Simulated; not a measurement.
IrW (rock salt, space group No. 225) under volume change, DFT-PBEsol with PAW potentials, scaled uniformly.

```json
[
 {"V (Å³/atom)": "15.511", "E − E(relaxed) (meV/atom)": "136.8", "P (GPa)": "31.11"},
 {"V (Å³/atom)": "16.022", "E − E(relaxed) (meV/atom)": "57.4", "P (GPa)": "19.01"},
 {"V (Å³/atom)": "16.533", "E − E(relaxed) (meV/atom)": "13.6", "P (GPa)": "8.73"},
 {"V (Å³/atom)": "17.045", "E − E(relaxed) (meV/atom)": "0.0", "P (GPa)": "0.00"},
 {"V (Å³/atom)": "17.556", "E − E(relaxed) (meV/atom)": "12.1", "P (GPa)": "-7.41"},
 {"V (Å³/atom)": "18.067", "E − E(relaxed) (meV/atom)": "46.1", "P (GPa)": "-13.69"},
 {"V (Å³/atom)": "18.579", "E − E(relaxed) (meV/atom)": "98.5", "P (GPa)": "-19.01"}
]
```

Question: What does a third-order Birch–Murnaghan fit give for V₀, B₀ and B′?

Answer: V₀ = 17.04 Å³/atom, B₀ = 267 GPa, B′ = 4.4.

Space group Fm-3m (rock salt). The start of the workflow was typed in or built on a structure type; neither database checked (COD, Materials Project) lists it. COD files the formula under space group No. 51. Its standing as an ambient phase is unchecked. Symmetry was held in the PBEsol relaxation. At this level the phase is mechanically unstable. The run is not spin-polarised. Its formation energy is positive at this level, so the cell may be metastable or incomplete. Scalar-relativistic: spin–orbit coupling is off unless named, which matters more the heavier the elements.

Potentials: the earlier of the program's two PAW sets. The files were generated under PBE; for other functionals the program regenerates the frozen cores, and for LDA and PBEsol the local potential too.
